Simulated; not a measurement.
TiOs:
```yaml
crystal:
  lattice:
    - [3.09425, 0.00000, 0.00000]
    - [0.00000, 3.09425, 0.00000]
    - [0.00000, 0.00000, 3.09425]
  atoms:
    - { symbol: Ti, position: [0.50000, 0.50000, 0.50000] }
    - { symbol: Os, position: [0.00000, 0.00000, 0.00000] }
```

Relaxed with PBE. Special points in fractions of this cell's reciprocal vectors: Γ (0.000, 0.000, 0.000); X (0.000, 0.500, 0.000); M (0.500, 0.500, 0.000); R (0.500, 0.500, 0.500).

Q: List the band energies nearest the Fermi level at these points for PBE in a plane-wave PAW code.

A: In eV from the Fermi level; about four levels below and three above (degenerate sets whole), none deeper than 8.9 eV; points with the same levels are listed once.

```tsv
k	below	above
Γ	-5.18 -5.18 -1.32 -1.32 -1.32	1.83 1.83 3.59 3.59 3.59
X	-1.63 -1.63 -0.86 -0.12	0.63 0.63 1.90
M	-5.48 -5.25 -3.12 -3.12	0.86 0.86 1.09
R	-3.64 -3.64 -3.64 -1.54 -1.54 -1.54	1.30 1.30 2.96 2.96
```

Space group Pm-3m (CsCl type). The workflow started from a Materials Project entry (that database holds measured and hypothetical structures alike); the Crystallography Open Database files this formula in space group No. 221, but the cells were not matched. Whether it is the stable phase at ambient conditions was not checked. The PBE relaxation kept the symmetry of its start; its stability against distortions is not shown here. The run is not spin-polarised. Scalar-relativistic: spin–orbit coupling is off unless named, which matters more the heavier the elements.

Potentials: the later of the program's two PAW sets.
